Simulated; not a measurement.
LaC (rock salt, Fm-3m) at seven volumes, r²SCAN (plane waves, PAW), scaled uniformly. One row is withheld.

| V (Å³/atom) | P (GPa) |
|---|---|
| 18.312 | 9.65 |
| 18.915 | 6.07 |
| 19.519 | 2.86 |
| 20.123 | -0.01 |
| 20.726 | ? |
| 21.330 | -4.43 |
| 21.934 | -6.17 |

**Question.** Fit the shown pressures and predict the withheld one.

**Answer.** Third-order Birch–Murnaghan: P = (3/2)B₀(x^(7/2) − x^(5/2))[1 + (3/4)(B′ − 4)(x − 1)] with x = (V₀/V)^(2/3). Least squares on the six rows gives V₀ = 20.137 Å³/atom, B₀ = 85.29 GPa, B′ = 3.77. At V = 20.726, x = 0.9810 and P = -2.33 GPa. The run itself gave -2.44 GPa.

The start of the workflow was typed in or built on a structure type; neither database checked (COD, Materials Project) lists it. The r²SCAN relaxation kept the symmetry of its start. At this level the phase is mechanically unstable. Its formation energy is also positive at this level. The cell is hypothetical, and only its imposed symmetry holds it in the rock-salt structure. Scalar-relativistic: spin–orbit coupling is off unless named, which matters more the heavier the elements.

Potentials: the later of the program's two PAW sets.
